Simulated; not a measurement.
LiZnPS₄ in space group I-4 (No. 82; Li on 2b, Zn on 2a, P on 2d, S on 8g) at seven volumes, the unnamed program at the HSE06 level (PAW), shape and atoms relaxed at each. One row is withheld.

```tsv
V (Å³/atom)	P (GPa)
19.688	3.65
20.337	2.25
20.986	1.06
21.635	0.00
22.285	-0.91
22.934	-1.67
23.583	?
```

Question: Fit the shown pressures and predict the withheld one.

Answer: P = (3/2)B₀(x^(7/2) − x^(5/2))[1 + (3/4)(B′ − 4)(x − 1)] with x = (V₀/V)^(2/3). Least squares on the six rows gives V₀ = 21.638 Å³/atom, B₀ = 32.3 GPa, B′ = 3.84. At V = 23.583, x = 0.9442 and P = -2.36 GPa. The run itself gave -2.35 GPa.

The workflow started from a Materials Project entry (that database holds measured and hypothetical structures alike); the Crystallography Open Database files this formula in space group No. 82, but the cells were not matched. Whether it is the stable phase at ambient conditions was not checked. The HSE06 relaxation kept the symmetry of its start; whether a distortion lowers the energy is not shown.

Potentials: the later of the program's two PAW sets.
